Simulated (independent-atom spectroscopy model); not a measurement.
**CaMgNi₄: microprobe k-ratios**

Material: CaMgNi₄, density 5.934 g/cm³ (from a DFT-relaxed cell). k-ratios are calculated against notional pure-element standards by Monte Carlo with 8000 tracks; absorption is included, secondary fluorescence is not, and H to Be give no line.

Beam 20 keV at normal incidence, take-off angle 52.5°.

```csv
line,mass share (%),k-ratio,k / mass fraction,escaping fraction,mean depth (nm)
Ca Kα,13.4,0.131,0.98,0.89,430
Mg Kα,8.1,0.0265,0.33,0.25,480
Ni Kα,78.5,0.759,0.97,0.98,360
```

Run: 0.84 s of CPU time on 1 thread of Intel(R) Xeon(R) Processor @ 2.60GHz (shared host), peak memory 0.87 GiB. The time includes the standards where they had not yet been cached.
